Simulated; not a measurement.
The end point of a relaxation of AlAs. Space group Fm-3m (No. 225), rock salt type. Calculation: PBEsol (plane waves to 420 eV, PAW, scalar-relativistic).

Space group Fm-3m (No. 225); a = 5.248 Å, b = 5.248 Å, c = 5.248 Å, α = 90.00°, β = 90.00°, γ = 90.00°

| atom | site | symmetry | x | y | z |
|---|---|---|---|---|---|
| Al | 4a | m-3m | 0.0000 | 0.0000 | 0.0000 |
| As | 4b | m-3m | 0.5000 | 0.5000 | 0.5000 |
(The calculation used a cell of 2 atoms; values per cell refer to that cell.)

```json
{
 "volume_per_atom": "18.06 Å³",
 "band_gap": "no gap (metallic)",
 "Density of states at the Fermi level": "about 0.45 states/eV/atom (0.05 eV Fermi–Dirac broadening, 15×15×15 k-mesh)",
 "shortest_distances": "Al–As 2.62 Å",
 "k-mesh": "15×15×15"
}
```

No spin polarisation in the result.

The run could not lose the symmetry of its start; a randomly shaken copy of 4 atoms returns to this structure.

The first start was generated by placing the elements on the sites of a structure type. Materials Project lists a structure of AlAs in the same space group, Fm-3m (No. 225); the sites were not compared with it, nor with measured phases. Known forms of AlAs include space group No. 216.
